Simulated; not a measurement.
LiCl (rock salt, Fm-3m) at seven volumes, PBE in a plane-wave PAW code, scaled uniformly. One row is withheld.

```
V (Å³/atom)  P (GPa)  gap on the k-mesh (eV)
-----------  -------  ----------------------
15.537          3.69                    6.83
16.049             ?                       ?
16.561          1.04                    6.44
17.073          0.01                    6.26
17.585         -0.87                    6.10
18.098         -1.63                    5.95
18.610         -2.27                    5.81
```

**Question.** Fit the shown pressures and predict the withheld one.

**Answer.** P = (3/2)B₀(x^(7/2) − x^(5/2))[1 + (3/4)(B′ − 4)(x − 1)] with x = (V₀/V)^(2/3). Least squares on the six rows gives V₀ = 17.078 Å³/atom, B₀ = 31.8 GPa, B′ = 4.32. At V = 16.049, x = 1.0423 and P = 2.26 GPa. The run itself gave 2.26 GPa.

**Question.** Do the same for the gap.

**Answer.** A parabola in y = ln(V/V₀) gives E_g = 6.26 + (-5.6)y + (4)y² eV; at y = -0.0621 that is 6.63 eV. The run gave 6.63 eV.

Symmetry was held in the PBE relaxation.

Potentials: the later of the program's two PAW sets.
